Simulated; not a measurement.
Phonons of a relaxed structure of SiRu by density-functional perturbation theory (low response-accuracy setting, no LO–TO term) at Γ and zone-boundary points with q components 0 or ½ of the primitive reciprocal vectors. Method: r2SCAN (plane waves to 500 eV, PAW, scalar-relativistic). Γ-centred k-mesh 12×12×12, Fermi–Dirac smearing 0.05 eV. The values are rounded to 5 cm⁻¹; in metals and narrow-gap cells they move by 10 % and more with mesh and smearing.

```xyz
2
Lattice="2.9131 0.0000 0.0000 0.0000 2.9131 0.0000 0.0000 0.0000 2.9131" Properties=species:S:1:pos:R:3 pbc="T T T"
Si     1.4566     1.4566     1.4566
Ru     0.0000     0.0000     0.0000
```

Space group Pm-3m (No. 221), CsCl type.

| q | wavenumbers (cm⁻¹; i marks imaginary) |
|---|---|
| Γ | 0 (×3), 225 (×3) |
| X (½, 0, 0) | 100 (×2), 270, 290 (×2), 485 |
| M (½, ½, 0) | 130, 220 (×2), 225, 320 (×2) |
| R (½, ½, ½) | 255 (×3), 320 (×3) |

No instability shows at these points (nothing beyond 15i cm⁻¹, the threshold used here). Other wavevectors were not sampled, so this does not prove stability.

No spin polarisation in the result.

The first start was generated by placing the elements on the sites of a structure type. Materials Project lists a structure of SiRu in the same space group, Pm-3m (No. 221); the sites were not compared with it, nor with measured phases.
